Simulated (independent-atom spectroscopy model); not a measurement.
# LiTb₂RuO₆: ion backscattering

Material: LiTb₂RuO₆, density 7.409 g/cm³ (from a DFT-relaxed cell). Calculated for a thin film: kinematic factor at the mean atomic weight, Rutherford cross section in the laboratory frame with L'Ecuyer screening, area = atoms × cross section. Energy loss, isotope splitting and nuclear resonances are left out, resolution is ideal, and atoms about as light as the ion give no peak.

Input settings:

```yaml
task: "rbs"
elements: ["Li", "Tb", "Ru", "O"]
counts: [1, 2, 1, 6]
density: 7.409   # g/cm^3
ion: "He"
ion_energy: 2.0   # MeV
scattering_angle: 160   # deg
```

Conditions: 2 MeV ⁴He ions, scattering angle 160°.

```
energy (keV)  assignment  relative intensity  kinematic factor  cross section (b/sr)
         155          Li               0.050            0.0773               0.00575
         742           O                 4.1            0.3708                0.0780
        1715          Ru                23.0            0.8575                  2.64
        1814          Tb               100.0            0.9069                  5.74
```
